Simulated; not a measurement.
Question: Name crystals whose computed values (DFT-r²SCAN with PAW potentials) fall in these windows: highest Γ mode, no LO–TO term (cm⁻¹) 250 to 330; Θ_D (K) 310 to 420.

Answer: 

| crystal | highest Γ mode, no LO–TO term (cm⁻¹) | Θ_D (K) |
|---|---|---|
| As2Pt, Pa-3 (Pt on 4a, As on 8c) | 288 | 386 |
| SrF2, fluorite | 288 | 378 |
Others may fit too.

All cells were relaxed under the symmetry of their starts (and spin orders); stability against distortions was not tested throughout. Rows with no word on spin ran without spin polarisation. Spin–orbit coupling is left out wherever it is not named.

Potentials: the later of the program's two PAW sets.
